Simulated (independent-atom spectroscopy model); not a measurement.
**X-ray reflectivity of C / PbS / LiNbO₃ / SiO₂**

Model calculation of the specular X-ray reflectivity by Parratt recursion with Névot-Croce roughness and Henke factors; no beam divergence or background; θ is the grazing angle of incidence, not 2θ. Photon energy 8047.8 eV; layers from the top.

```
 layer  density (g/cm³)  thickness (nm)  roughness of its top (nm)
     C             2.09            1.94                       0.65
   PbS             6.88            1.96                       0.13
LiNbO₃             4.41            7.46                       0.65
  SiO₂              2.2       substrate                       0.76
```

| θ (°) | log₁₀ R |
| --- | --- |
| 0.1 | -0.02 |
| 0.15 | -0.03 |
| 0.2 | -0.05 |
| 0.25 | -0.20 |
| 0.3 | -0.41 |
| 0.35 | -0.72 |
| 0.4 | -1.16 |
| 0.45 | -1.70 |
| 0.5 | -2.19 |
| 0.55 | -2.25 |
| 0.6 | -2.17 |
| 0.65 | -2.19 |
| 0.7 | -2.30 |
| 0.75 | -2.48 |
| 0.8 | -2.74 |
| 0.85 | -3.06 |
| 0.9 | -3.40 |
| 0.95 | -3.62 |
| 1 | -3.64 |
| 1.05 | -3.59 |
| 1.1 | -3.57 |
| 1.15 | -3.59 |
| 1.2 | -3.66 |
| 1.25 | -3.77 |
| 1.3 | -3.92 |
| 1.35 | -4.08 |
| 1.4 | -4.24 |
| 1.45 | -4.32 |
| 1.5 | -4.31 |
| 1.55 | -4.28 |
| 1.6 | -4.26 |
| 1.65 | -4.27 |
| 1.7 | -4.32 |
| 1.75 | -4.41 |
| 1.8 | -4.51 |
| 1.85 | -4.61 |
| 1.9 | -4.68 |
| 1.95 | -4.71 |
| 2 | -4.73 |
| 2.05 | -4.75 |
| 2.1 | -4.78 |
| 2.15 | -4.83 |
| 2.2 | -4.89 |
| 2.25 | -4.95 |
| 2.3 | -5.01 |
| 2.35 | -5.05 |
| 2.4 | -5.09 |
| 2.45 | -5.12 |
| 2.5 | -5.15 |
| 2.55 | -5.19 |

The reflectivity stays below one half from 0.3° on. Away from its ends the grid shows 3 minima deeper than 0.02 in log₁₀ R, and log₁₀ R is -5.2 at 2.55°.
